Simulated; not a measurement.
With PBEsol in a plane-wave PAW code, ZnGa$_{3}$N$_{3}$O in the trigonal phase (P3m1; Pearson symbol hP8) relaxes to a = 3.220 Å, c = 10.502 Å. Ga on 1c has 4 nearest neighbours from 1.91 Å (tetrahedral); N on 1c has 4 nearest neighbours from 1.91 Å (tetrahedral); Ga on 1a has 4 nearest neighbours from 1.91 Å (tetrahedral); N on 1a has 4 nearest neighbours from 1.91 Å (tetrahedral). Against the elements it lies at -0.62 eV/atom, with no fitted shifts.

Electronic character: metallic (no gap). Gap from PBEsol with spin–orbit coupling: none (metallic).

The highest mode at Γ lies at 88.2 meV.

The start of the workflow was typed in or built on a structure type; neither database checked (COD, Materials Project) lists it. Whether it is the stable phase at ambient conditions was not checked. Symmetry was held in the PBEsol relaxation; whether a distortion lowers the energy is not shown. The references are the lowest solids computed at this level, not always the standard phases (solids in place of the gases). Spin–orbit coupling is left out wherever it is not named.

Potentials: the earlier of the program's two PAW sets. The files were generated under PBE; for other functionals the program regenerates the frozen cores, and for LDA and PBEsol the local potential too.
